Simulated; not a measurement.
With DFT-r²SCAN with PAW potentials, C in the hexagonal phase (P6_3/mmc; C on 6h) relaxes to a = 4.436 Å, c = 2.522 Å.

It is gapped at this level: 2.44 eV (direct). The valence maximum lies at Γ and the conduction minimum at Γ. HSE06 on the same cell gives 3.33 eV. Electrons at the band edge weigh 0.13, 0.13, 1.2 mₑ (principal values).

The bulk modulus is 330 GPa. The relaxed-ion elastic constants in GPa are C11 = 605, C12 = 218, C13 = 83.6, C33 = 1080, C44 = 381. The elastic constants imply a Debye temperature near 1760 K.

The start of the workflow was typed in or built on a structure type. Its sites differ from those of the usual phase in this space group: another stacking or structure type. Symmetry was held in the r²SCAN relaxation; whether a distortion lowers the energy is not shown.

Potentials: the later of the program's two PAW sets.
